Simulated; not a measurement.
Values for one crystal, relaxed and computed with PBE in a plane-wave PAW code; other levels are named.

* **Volume per atom**: 12.75 Å³
* **Band gap**: 3.38 eV (smallest direct gap 3.39 eV)
* **Bulk modulus (Birch–Murnaghan fit)**: 103 GPa
* **Valence-band maximum**: on the M–Γ line, 84 % of the way from M
* **Conduction-band minimum**: at Γ
* **Electron effective mass**: 0.35 mₑ (isotropic)
* **Formation energy from the elements (no fitted shifts)**: -2.58 eV/atom

Problem. Which compound is it?
A) MgO, P4_2/mnm (Mg on 4g, O on 4f)
B) KTaO3, cubic perovskite
C) CaO, rock salt
D) MgZn3O4, P6_3mc (Mg on 2b, O on 2b, Zn on 6c, O on 6c)

Solution. A, MgO, P4_2/mnm (Mg on 4g, O on 4f)

The start of the workflow was typed in or built on a structure type; neither database checked (COD, Materials Project) lists it. It is not the phase usual at ambient conditions (space group No. 225). The cell was relaxed with PBE under the symmetry of its start; its stability against distortions is not shown here. The references are the lowest solids computed at this level, not always the standard phases (solids in place of the gases).

Potentials: the earlier of the program's two PAW sets.
